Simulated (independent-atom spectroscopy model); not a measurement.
Simulated ion backscattering from a thin film (Rutherford cross sections with L'Ecuyer screening, mean atomic weights, no energy loss or resonances); ideal resolution, and atoms about as light as the ion give no peak. Conditions: 2.3 MeV ⁴He ions, scattering angle 165°.

Problem. Which composition gives this spectrum?

```csv
energy (keV),relative intensity
2091,74.0
2122,100.0
```

In this model the signal per atom, relative to the largest, is 0.740 for the peak at 2091, 1.00 for the peak at 2122.

A. Ho₂Pt
B. Ho₃Pt
C. Ho₅Pt₃
D. HoPt

Solution. D. Assignments: 2091 Ho, 2122 Pt. Intensity over signal per atom gives Ho 74.0/0.740 ≈ 100, Pt 100.0/1.00 ≈ 100, in the ratio 1 : 1.
